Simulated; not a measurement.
**Question.** Nd (dhcp (α-La type), P6_3/mmc) is relaxed with DFT-LDA with PAW potentials. What lattice parameters of the conventional cell result?

**Answer.** a = 3.247 Å, c = 10.419 Å.

The LDA relaxation kept the symmetry of its start. Spin order of the final state: ferromagnetic, chosen from 3 collinear starts compared on coarse meshes (ties went to the first, and starts can fall back to one state), not a proven ground state. The volume lies over 15 % below that of the usual cell of this phase: another minimum, or an error of the functional. Caveat: open 4f shells can settle in a state that is not the lowest. No Hubbard U is applied. Axis ratios of metals converge slowly with the k-mesh, so a and c are less sure than the volume. Scalar-relativistic: spin–orbit coupling is off unless named, which matters more the heavier the elements.

Potentials: the later of the program's two PAW sets.
